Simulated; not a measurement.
# Profile along the B–B line in AlB2 (space group P6/mmm)

AlB2 (space group P6/mmm)

```xyz
3
Lattice="3.0077 0.0000 0.0000 -1.5039 2.6047 0.0000 0.0000 0.0000 3.2893" Properties=species:S:1:pos:R:3 pbc="T T T"
Al     0.0000     0.0000     0.0000
B      1.5039     0.8682     1.6447
B      0.0000     1.7365     1.6447
```

Fields along a shortest B–B line of a (0001) plane (1.74 Å), from B to B, interpolated on the slice's grid (step about 0.2 Å). These are PBE (plane waves to 420 eV, PAW, scalar-relativistic) values and carry that method's errors. k mesh 18×18×14. These are valence fields of a PAW run, semicore shells included where kept as valence: close to a nucleus they are smooth pseudo fields. AlB2 was relaxed with its symmetry unable to fall. The PAW data are the program's earlier set.

```tsv
distance from B (Å)	valence electron density (e/Å³)	electron localisation function
0.00	0.36	x
0.17	0.49	x
0.35	0.77	0.22
0.52	0.89	0.65
0.70	0.87	0.86
0.87	0.85	0.89
1.04	0.87	0.86
1.22	0.88	0.66
1.39	0.77	0.21
1.57	0.50	x
1.74	0.34	x
```

x: too close to a nucleus for the ELF to mean much.

Density on the B–B line (1.74 Å) at its midpoint: 0.85 e/Å³. ELF at that point: 0.9. ELF maximum in the middle third of the B–B line: 0.89, 0.9 Å from B.
